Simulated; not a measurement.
Simulated powder pattern, Ag Kα, λ = 0.560885 Å (kinematic, ideal powder, no thermal factors, no anomalous dispersion; the 30 strongest lines at most, above 1 %, up to 2θ = 30°):

| 2θ (°) | d (Å) | I/Imax (%) |
|---|---|---|
| 7.90 | 4.072 | 3.8 |
| 13.70 | 2.351 | 71 |
| 15.83 | 2.036 | 100 |
| 17.72 | 1.821 | 1.7 |
| 19.42 | 1.663 | 9.0 |
| 22.46 | 1.440 | 59 |
| 23.85 | 1.357 | 2.3 |
| 26.41 | 1.228 | 26 |
| 27.60 | 1.176 | 18 |
| 28.75 | 1.129 | 3.0 |
| 29.86 | 1.088 | 3.6 |

The pattern belongs to a structure relaxed with PBEsol (plane waves, PAW).

Problem. Pick the material that matches.
A) WN, P-6m2 (N on 1a, W on 1d)
B) VN, P-43m (V on 4e, N on 4e)
C) InMo2N, P6_3/mmc (In on 2d, Mo on 4f, N on 2a)
D) Si2N2O, Cmc2_1 (Si on 8b, N on 8b, O on 4a)

Solution. B, VN, P-43m (V on 4e, N on 4e)

Problem. Give the lattice parameters.

Solution. a = 4.072 Å.

The start of the workflow was typed in or built on a structure type; neither database checked (COD, Materials Project) lists it. It is not the phase usual at ambient conditions (space group No. 225). The PBEsol relaxation kept the symmetry of its start; of distortions, only those at the zone centre were tested. The workflow began spin-polarised and lost its moments.

Potentials: the earlier of the program's two PAW sets. The files were generated under PBE; for other functionals the program regenerates the frozen cores, and for LDA and PBEsol the local potential too.
